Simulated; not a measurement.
SiO₂:
```xyz
12
Lattice="5.0284 0.0000 0.0000 0.0000 5.0284 0.0000 0.0000 0.0000 7.0105" Properties=species:S:1:pos:R:3 pbc="T T T"
Si     1.0156     1.0156     0.0000
Si     1.4986     3.5298     5.2579
Si     4.0128     4.0128     3.5053
Si     3.5298     1.4986     1.7526
O      3.0264     3.7190     4.7552
O      3.8236     0.5121     3.0026
O      2.0021     1.3094     1.2500
O      1.2048     4.5163     6.5078
O      0.5121     3.8236     4.0079
O      1.3094     2.0021     5.7605
O      4.5163     1.2048     0.5027
O      3.7190     3.0264     2.2553
```

Relaxed with PBEsol.

Task: Give the optical modes at the zone centre with their infrared activity from DFPT, PBEsol in a plane-wave PAW code.

Result: Transverse frequencies, without the LO–TO term; a row sums one degenerate level.

```csv
ω (cm⁻¹),degeneracy,IR ((D/Å)²/amu),activity,symmetry
37,1,0.00,IR-inactive,B1
110,1,0.00,IR-inactive,B1
138,2,0.25,IR,E
214,1,0.00,IR-inactive,A1
255,2,0.16,IR,E
268,1,0.00,IR-inactive,B2
279,1,1.73,IR,A2
344,1,0.00,IR-inactive,A1
358,1,0.00,IR-inactive,B1
361,2,3.70,IR,E
392,1,0.00,IR-inactive,A1
414,1,0.00,IR-inactive,B2
440,2,28.99,IR,E
463,1,11.65,IR,A2
594,2,3.60,IR,E
764,1,0.00,IR-inactive,B1
765,1,0.00,IR-inactive,B2
766,1,6.88,IR,A2
772,2,0.04,IR,E
1058,1,0.00,IR-inactive,A1
1061,2,119.94,IR,E
1062,1,0.00,IR-inactive,B1
1064,1,57.15,IR,A2
1111,1,0.00,IR-inactive,B2
1177,2,1.93,IR,E
```

Task: How high does the top mode go among those that the LO–TO term moves?

Result: 1220 cm⁻¹ for q along x, 1220 cm⁻¹ for q along y, 1212 cm⁻¹ for q along z.

Space group P4_32_12. The first step of the workflow began from a Materials Project structure, measured or hypothetical; the Crystallography Open Database files this formula in space group No. 96, but the cells were not matched. It is not the phase usual at ambient conditions (space group No. 92, 152, 154). The PBEsol relaxation kept the symmetry of its start; phonons on a q-mesh show no instability.

Potentials: the earlier of the program's two PAW sets. The files were generated under PBE; for other functionals the program regenerates the frozen cores, and for LDA and PBEsol the local potential too.
